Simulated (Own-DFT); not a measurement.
GaAs (twinned zincblende, atoms displaced) (calculated)

A calculation, not a measurement: plane-wave PBE density functional theory by an unreviewed code, no spin, of a simulated periodic cell, stress positive in tension, free energy of the whole cell less one offset for each atom, forces on such cells moved up to 12 meV/angstrom on a denser k mesh; offsets are fitted by least squares, one for each functional and potential file, so energies compare only between cells with the same atoms and settings and are not formation energies; the far tail of each file's local potential was reset to the Coulomb form; each entry is a single point on an unrelaxed cell, so the pressure reflects the starting lattice, mostly measured values (interpolated for alloys), from which strain is counted, and rises with the displacements; printed positions are rounded, which can move forces by about a meV/angstrom; the program, named Own-DFT, is a retired in-house code; no spin-orbit coupling; before rounding, a Quantum ESPRESSO 7.3.1 run of the same cell and cutoff gave forces within 1 meV/angstrom rms on each cell, which checks the program and not the settings. Program: Own-DFT development build.

```cif
# cell vector a (Å): 5.6533 -5.6533 0.0000
# cell vector b (Å): 0.0000 5.6533 -5.6533
# cell vector c (Å): 11.3066 11.3066 11.3066
data_GaAs
_symmetry_space_group_name_H-M 'P 1'
_symmetry_Int_Tables_number 1
_cell_length_a 7.9950
_cell_length_b 7.9950
_cell_length_c 19.5836
_cell_angle_alpha 90.000
_cell_angle_beta 90.000
_cell_angle_gamma 120.000
_cell_volume 1084.07
loop_
_atom_site_label
_atom_site_type_symbol
_atom_site_fract_x
_atom_site_fract_y
_atom_site_fract_z
_atom_site_occupancy
Ga1 Ga 0.99993 0.00025 0.43718 1
As1 As 0.99318 0.00190 0.06074 1
Ga2 Ga 0.16985 0.33416 0.10819 1
As2 As 0.16959 0.34360 0.23269 1
Ga3 Ga 0.33082 0.17045 0.27238 1
As3 As 0.33679 0.16925 0.39170 1
Ga4 Ga 0.99735 0.50080 0.43866 1
As4 As 0.00052 0.50069 0.06197 1
Ga5 Ga 0.16652 0.82589 0.10321 1
As5 As 0.15869 0.83419 0.22929 1
Ga6 Ga 0.33715 0.67366 0.27465 1
As6 As 0.33501 0.65663 0.39550 1
Ga7 Ga 0.50115 0.00920 0.43818 1
As7 As 0.49463 0.99546 0.06295 1
Ga8 Ga 0.66610 0.33126 0.10624 1
As8 As 0.67219 0.33655 0.23003 1
Ga9 Ga 0.83388 0.16558 0.27101 1
As9 As 0.83986 0.17267 0.39414 1
Ga10 Ga 0.50395 0.50537 0.43624 1
As10 As 0.49626 0.50142 0.06237 1
Ga11 Ga 0.66003 0.83391 0.10845 1
As11 As 0.65983 0.82624 0.23031 1
Ga12 Ga 0.83046 0.66358 0.26971 1
As12 As 0.82671 0.66371 0.39636 1
Ga13 Ga 0.00083 0.99579 0.93787 1
As13 As 0.99825 0.99826 0.56355 1
Ga14 Ga 0.83704 0.66960 0.60468 1
As14 As 0.83129 0.66654 0.72906 1
Ga15 Ga 0.67387 0.84075 0.76992 1
As15 As 0.66066 0.83645 0.89468 1
Ga16 Ga 0.99921 0.50114 0.93845 1
As16 As 0.99883 0.50287 0.56231 1
Ga17 Ga 0.83083 0.17074 0.60410 1
As17 As 0.84052 0.17393 0.73037 1
Ga18 Ga 0.66642 0.33181 0.76912 1
As18 As 0.65828 0.32915 0.89622 1
Ga19 Ga 0.49885 0.99877 0.93977 1
As19 As 0.49921 0.00135 0.56445 1
Ga20 Ga 0.33914 0.66746 0.60280 1
As20 As 0.33786 0.66540 0.72953 1
Ga21 Ga 0.17011 0.84196 0.76908 1
As21 As 0.16709 0.83829 0.89614 1
Ga22 Ga 0.49532 0.49656 0.93771 1
As22 As 0.50060 0.50221 0.56312 1
Ga23 Ga 0.33202 0.16768 0.60260 1
As23 As 0.33886 0.16600 0.73182 1
Ga24 Ga 0.17574 0.33105 0.77111 1
As24 As 0.17183 0.34286 0.89707 1
_calc_functional 'PBE'
_calc_potential_files 'PseudoDojo norm-conserving, scalar-relativistic, standard set'
_calc_wave_cutoff 42  # hartree
_calc_occupations 'Fermi-Dirac'
_calc_smearing_width 0.1  # eV
_calc_k_mesh '4 x 4 x 2 centred on Gamma'
_calc_free_energy_of_cell_above_offsets '-19.051'  # eV
_calc_pressure 3.6  # GPa
_calc_stress_xx -3.46  # GPa
_calc_stress_yy -3.81  # GPa
_calc_stress_zz -3.52  # GPa
_calc_stress_yz -0.26  # GPa
_calc_stress_xz -0.2  # GPa
_calc_stress_xy -0.09  # GPa
```

Force:
```tsv
element	x (eV/Å)	y (eV/Å)	z (eV/Å)
Ga	0.091	-0.11	-0.088
As	0.719	0.204	0.735
Ga	-0.446	-0.088	-0.103
As	-0.254	-0.32	0.108
Ga	-0.461	-0.812	-0.557
As	0.488	0.923	0.714
Ga	-0.01	-0.288	-0.291
As	0.041	-0.033	0.691
Ga	-0.297	0.883	-0.33
As	0.542	-0.377	-0.172
Ga	-0.717	0.205	-0.34
As	0.154	1.477	-0.51
Ga	-0.031	-0.732	0.335
As	0.499	0.258	-0.1
Ga	-0.319	-0.02	-0.396
As	-0.517	0.052	0.492
Ga	-0.134	-0.188	-0.019
As	-0.119	0.347	0.551
Ga	0.005	-0.068	0.912
As	0.519	-0.068	0.243
Ga	-0.237	-0.721	-0.337
As	0.535	0.233	-0.301
Ga	0.273	0.354	0.112
As	0.393	-0.519	-0.613
Ga	-0.5	0.515	-0.663
As	-0.116	0.182	-0.409
Ga	-0.188	0.148	0.198
As	0.293	-0.098	-0.077
Ga	-0.205	0.203	0.171
As	0.461	-0.501	0.293
Ga	-0.442	0.029	-0.292
As	0.378	-0.144	0.098
Ga	0.353	-0.114	0.171
As	-0.115	-0.358	-0.124
Ga	0.689	0.288	0.128
As	0.35	-0.329	-0.31
Ga	-0.283	-0.015	-0.255
As	-0.216	-0.18	-0.225
Ga	-0.1	0.621	0.331
As	-0.212	0.16	-0.324
Ga	-0.027	-0.331	1.043
As	-0.156	-0.557	0.18
Ga	0.391	0.059	-0.478
As	0.009	-0.538	-0.088
Ga	0.316	0.4	0.298
As	-0.703	-0.379	-0.831
Ga	0.081	0.638	-0.091
As	-0.777	-0.294	0.521
```
